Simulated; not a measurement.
ScRu (CsCl type, Pm-3m), a = 3.167 Å, b = 3.167 Å, c = 3.167 Å, α = 90.00°, β = 90.00°, γ = 90.00°.

Relaxed with PBEsol.

### Question
Decompose the optical modes at the zone centre into irreducible representations, and say which are infrared and Raman allowed.

### Answer
Point group m-3m: Γ_opt = T1u. Infrared: T1u. Raman: none.

### Question
Assign frequencies (DFPT, DFT-PBEsol with PAW potentials).

### Answer
T1u 219 cm⁻¹.

The workflow started from an entry of the Crystallography Open Database (COD). Whether it is the stable phase at ambient conditions was not checked. Symmetry was held in the PBEsol relaxation; of distortions, only those at the zone centre were tested. The run is not spin-polarised. As this level gives no gap, phonon frequencies hold no LO–TO term and depend on the k-mesh and smearing (Fermi–Dirac, 0.1 eV here).

Potentials: the later of the program's two PAW sets.
